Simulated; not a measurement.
A starting guess for Nb2AlB2:

```yaml
crystal:
  lattice:
    - [2.94160, 0.00000, 0.00000]
    - [-1.47080, 2.54750, 0.00000]
    - [0.00000, 0.00000, 7.58100]
  atoms:
    - { symbol: Nb, position: [0.33333, 0.66667, 0.69940] }
    - { symbol: Nb, position: [0.33333, 0.66667, 0.30060] }
    - { symbol: Al, position: [0.00000, 0.00000, 0.00000] }
    - { symbol: B, position: [0.00000, 0.00000, 0.50000] }
    - { symbol: B, position: [0.66667, 0.33333, 0.50000] }
```

Q: What pressure and largest force component does DFT-PBE with PAW potentials find here?

A: 35.4 GPa and 2.29 eV/Å.

Q: Cell and atoms are relaxed under the start's symmetry. What changes?

A: The volume grows by 12.8 % and the energy changes by -181 meV/atom; space group P-6m2. Structure at the end of this first relaxation, on a coarse k-mesh:
```yaml
crystal:
  lattice:
    - [3.11762, 0.00000, 0.00000]
    - [-1.55881, 2.69994, 0.00000]
    - [0.00000, 0.00000, 7.61413]
  atoms:
    - { symbol: Nb, position: [0.33333, 0.66667, 0.70521] }
    - { symbol: Nb, position: [0.33333, 0.66667, 0.29479] }
    - { symbol: Al, position: [0.00000, 0.00000, 0.00000] }
    - { symbol: B, position: [0.00000, 0.00000, 0.50000] }
    - { symbol: B, position: [0.66667, 0.33333, 0.50000] }
```

The start of the workflow was typed in or built on a structure type; neither database checked (COD, Materials Project) lists it. Whether it is the stable phase at ambient conditions was not checked. The cell was relaxed with PBE under the symmetry of its start; whether a distortion lowers the energy is not shown. The run is not spin-polarised.

Potentials: the earlier of the program's two PAW sets.
